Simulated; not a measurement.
AlAs (zinc blende, F-43m) at seven volumes, the unnamed program at the r²SCAN level (PAW), scaled uniformly. One row is withheld.

```json
[
 {"V (Å³/atom)": "20.805", "P (GPa)": "8.73", "gap on the k-mesh (eV)": "1.66"},
 {"V (Å³/atom)": "21.491", "P (GPa)": "5.36", "gap on the k-mesh (eV)": "1.71"},
 {"V (Å³/atom)": "22.177", "P (GPa)": "2.47", "gap on the k-mesh (eV)": "1.77"},
 {"V (Å³/atom)": "22.863", "P (GPa)": "0.00", "gap on the k-mesh (eV)": "1.81"},
 {"V (Å³/atom)": "23.549", "P (GPa)": "?", "gap on the k-mesh (eV)": "?"},
 {"V (Å³/atom)": "24.235", "P (GPa)": "-3.91", "gap on the k-mesh (eV)": "1.89"},
 {"V (Å³/atom)": "24.921", "P (GPa)": "-5.45", "gap on the k-mesh (eV)": "1.92"}
]
```

### Question
Fit the shown pressures and predict the withheld one.

### Answer
Third-order Birch–Murnaghan: P = (3/2)B₀(x^(7/2) − x^(5/2))[1 + (3/4)(B′ − 4)(x − 1)] with x = (V₀/V)^(2/3). Least squares on the six rows gives V₀ = 22.864 Å³/atom, B₀ = 75.85 GPa, B′ = 4.20. At V = 23.549, x = 0.9805 and P = -2.10 GPa. The run itself gave -2.11 GPa.

### Question
Do the same for the gap.

### Answer
A parabola in y = ln(V/V₀) gives E_g = 1.81 + (1.4)y + (-2)y² eV; at y = 0.0295 that is 1.85 eV. The run gave 1.86 eV.

The r²SCAN relaxation kept the symmetry of its start. Scalar-relativistic: spin–orbit coupling is off unless named, which matters more the heavier the elements.

Potentials: the earlier of the program's two PAW sets. The files were generated under PBE; for other functionals the program regenerates the frozen cores, and for LDA and PBEsol the local potential too.
